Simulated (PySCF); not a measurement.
**What different calculations give for Cl4Sb+ (SMILES [Cl][Sb+]([Cl])([Cl])[Cl])**

**Molecular properties.** Highest occupied level: -13.61 eV (PBE/def2-TZVP, PySCF) [1]. Highest occupied level: -17.55 eV (ωB97X/def2-TZVP, PySCF) [1]. Mean static polarisability: 86.7 bohr³ (PBE/def2-TZVP, PySCF) [1]. Mean static polarisability: 82.6 bohr³ (ωB97X/def2-TZVP, PySCF) [1]. Orbital gap: 2.98 eV (PBE/def2-TZVP, PySCF) [1]. Orbital gap: 9.77 eV (ωB97X/def2-TZVP, PySCF) [1].

[1] gas phase, geometry r2SCAN-D4/def2-SVP.

Read each number with its level of theory.
